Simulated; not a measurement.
BC3:
```
CELL_PARAMETERS angstrom
      5.17115     0.00000     0.00000
     -2.58557     4.47835     0.00000
      0.00000     0.00000    26.00000
ATOMIC_POSITIONS crystal
  C  0.31733 0.15867 0.50000
  C  0.15867 0.31733 0.50000
  C  0.84133 0.15867 0.50000
  C  0.68267 0.84133 0.50000
  C  0.84133 0.68267 0.50000
  C  0.15867 0.84133 0.50000
  B  0.33333 0.66667 0.50000
  B  0.66667 0.33333 0.50000
```
Free-standing layer in the xy plane with vacuum along z and no interaction between images.

Relaxed with PBE.

Question: All from plane-wave PAW PBE, unless another level is named. Give the electron effective mass, in the valley at the M point (0, 1/2, 0) in fractional coordinates.

Answer: 0.15 along x, 1.4 along y (mₑ).

Question: Next, the electron affinity (Kohn–Sham)?

Answer: 4.91 eV.

Question: What about the hole effective mass, in the valley at Γ?

Answer: band 1: 0.74 mₑ; band 2: 0.36 mₑ.

Question: And the band gap?

Answer: 0.66 eV (indirect).

Space group P6/mmm (BC3-type). The layer was typed in or built on a layer type; whether it exists free-standing was not checked. It is flat by the symmetry kept. The PBE relaxation kept the symmetry of its start; whether a distortion lowers the energy is not shown.

Potentials: the later of the program's two PAW sets.
